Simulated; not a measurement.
This cell of ZrO2 (polar-ZrO2 type, space group Pca2_1) is off equilibrium:

```
ZrO2
1.0
    5.32380     0.00000     0.00000
    0.00000     5.09807     0.00000
    0.00000     0.00000     5.12809
Zr O
4 8
Cartesian
  0.16887   1.35882   1.28346
  5.16672   3.74700   3.84343
  2.81898   3.74700   1.27938
  2.49303   1.35882   3.84750
  2.02793   0.34535   0.52038
  3.47079   4.77991   3.11703
  4.51492   4.77991   0.55299
  0.63397   0.34535   3.08442
  1.22040   2.68983   0.01066
  4.13749   2.33685   2.56837
  3.84821   2.33685   0.00433
  1.44150   2.68983   2.57470
```

Method: PBE (plane waves to 420 eV, PAW, scalar-relativistic). k mesh 5×5×5 (Γ-centred), Fermi-Dirac smearing 0.05 eV. Stress and pressure are positive under compression. ZrO2 is run without spin polarisation. ZrO2 was relaxed with its symmetry unable to fall.

**Question.** Predict the force on every atom, in eV/Å.

**Answer.** 
```json
[
 {"atom": "Zr1", "Fx": "-0.504", "Fy": "-0.288", "Fz": "-0.178"},
 {"atom": "Zr2", "Fx": "-0.426", "Fy": "-0.339", "Fz": "0.153"},
 {"atom": "Zr3", "Fx": "0.426", "Fy": "-0.339", "Fz": "0.153"},
 {"atom": "Zr4", "Fx": "0.504", "Fy": "-0.288", "Fz": "-0.178"},
 {"atom": "O5", "Fx": "-1.225", "Fy": "-0.194", "Fz": "0.239"},
 {"atom": "O6", "Fx": "-1.275", "Fy": "-0.188", "Fz": "-0.219"},
 {"atom": "O7", "Fx": "1.275", "Fy": "-0.188", "Fz": "-0.219"},
 {"atom": "O8", "Fx": "1.225", "Fy": "-0.194", "Fz": "0.239"},
 {"atom": "O9", "Fx": "-0.217", "Fy": "0.500", "Fz": "-0.043"},
 {"atom": "O10", "Fx": "-0.267", "Fy": "0.509", "Fz": "0.047"},
 {"atom": "O11", "Fx": "0.267", "Fy": "0.509", "Fz": "0.047"},
 {"atom": "O12", "Fx": "0.217", "Fy": "0.500", "Fz": "-0.043"}
]
```

**Question.** Give the stress tensor in GPa and the pressure.

**Answer.** 
```
   0.85     0.00     0.00
   0.00     0.47    -2.22
   0.00    -2.22     0.52
```
The pressure, a third of the trace, is 0.61 GPa.

(For displaced atoms, the force is minus the slope of the energy, and its curvature is a force constant, which sets phonon frequencies.)
